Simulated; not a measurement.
K2Se (anti-fluorite, Fm-3m), DFT-PBEsol with PAW potentials. The conduction-band minimum lies at Γ, with 1 equivalent valley. Second derivatives d²E/dk² of the lowest band at one valley (eV·Å²), along Cartesian directions:

| direction | d²E/dk² |
|---|---|
| [100] | 24.21 |
| [010] | 24.21 |
| [001] | 24.21 |
| [110] | 24.21 |
| [101] | 24.21 |
| [011] | 24.21 |

Find the principal effective masses, the density-of-states mass and the conductivity mass.

Off-diagonal terms follow from H_xy = H[110] − (H_xx + H_yy)/2, and m*/mₑ = 7.620 eV·Å² over each eigenvalue: 0.31, 0.31, 0.31. One valley's DOS mass (m₁m₂m₃)^(1/3) = 0.31, conductivity mass 3/(Σ 1/mᵢ) = 0.31 mₑ.

What effective density of states Nc follows at 300 K for parabolic valleys?

Nc = 2.509e19 × 1 × (0.31)^(3/2) ≈ 4.3e18 cm⁻³.

The first step of the workflow began from a Materials Project structure, measured or hypothetical; the Crystallography Open Database files this formula in space group No. 225, but the cells were not matched. Its standing as an ambient phase is unchecked. Symmetry was held in the PBEsol relaxation; whether a distortion lowers the energy is not shown. Spin–orbit coupling is left out wherever it is not named.

Potentials: the later of the program's two PAW sets.

Edges and masses are those of Kohn–Sham bands, whose gap is no quasiparticle gap.
